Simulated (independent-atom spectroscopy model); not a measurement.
Calculated for a thin film: kinematic factor at the mean atomic weight, Rutherford cross section in the laboratory frame with L'Ecuyer screening, area = atoms × cross section. Energy loss, isotope splitting and nuclear resonances are left out, resolution is ideal, and atoms about as light as the ion give no peak. Conditions: 2.3 MeV ⁴He ions, scattering angle 120°.

Question: Which composition gives this spectrum?

```
energy (keV)  relative intensity
        1066                 3.4
        2109                20.4
        2152               100.0
```

In this model the signal per atom, relative to the largest, is 0.0113 for the peak at 1066, 0.612 for the peak at 2109, 1.00 for the peak at 2152.

A. La₂Ta₃O₉
B. LaTa₃O₉
C. La₃TaO₇
D. LaTaO₄

Answer: B. Assignments: 1066 O, 2109 La, 2152 Ta. Intensity over signal per atom gives O 3.4/0.0113 ≈ 300, La 20.4/0.612 ≈ 33, Ta 100.0/1.00 ≈ 100, in the ratio 9 : 1 : 3.
